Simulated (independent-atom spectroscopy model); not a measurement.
Simulated ion backscattering from a thin film (Rutherford cross sections with L'Ecuyer screening, mean atomic weights, no energy loss or resonances); ideal resolution, and atoms about as light as the ion give no peak. Conditions: 2.3 MeV ⁴He ions, scattering angle 170°.

Task: Which composition gives this spectrum?

```csv
energy (keV),relative intensity
169,0.57
834,13.5
1791,100.0
```

In this model the signal per atom, relative to the largest, is 0.00487 for the peak at 169, 0.0677 for the peak at 834, 1.00 for the peak at 1791.

A. Li₃Cu₅O₈
B. Li₇Cu₆O₁₂
C. Li₃Cu₂O₄
D. LiCuO

Result: B. Assignments: 169 Li, 834 O, 1791 Cu. Intensity over signal per atom gives Li 0.57/0.00487 ≈ 120, O 13.5/0.0677 ≈ 200, Cu 100.0/1.00 ≈ 100, in the ratio 7 : 12 : 6.
